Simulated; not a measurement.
A starting guess for Ir:

```yaml
crystal:
  lattice:
    - [0.00000, 1.92000, 1.92000]
    - [1.92000, 0.00000, 1.92000]
    - [1.92000, 1.92000, 0.00000]
  atoms:
    - { symbol: Ir, position: [0.00000, 0.00000, 0.00000] }
```

What pressure does the unnamed program at the r²SCAN+D4 level (PAW) find here?

-1.3 GPa.

Cell and atoms are relaxed under the start's symmetry. What changes?

The volume shrinks by 0.3 % and the energy changes by 0 meV/atom; space group Fm-3m. Structure at the end of this first relaxation, on a 15×15×15 k-mesh:
```yaml
crystal:
  lattice:
    - [0.00000, 1.91783, 1.91783]
    - [1.91783, 0.00000, 1.91783]
    - [1.91783, 1.91783, 0.00000]
  atoms:
    - { symbol: Ir, position: [0.00000, 0.00000, 0.00000] }
```

Symmetry was held in the r²SCAN+D4 relaxation. The run is not spin-polarised. The pairwise dispersion correction was not fitted to metals. Spin–orbit coupling is left out wherever it is not named.

Potentials: the earlier of the program's two PAW sets. The files were generated under PBE; for other functionals the program regenerates the frozen cores, and for LDA and PBEsol the local potential too.
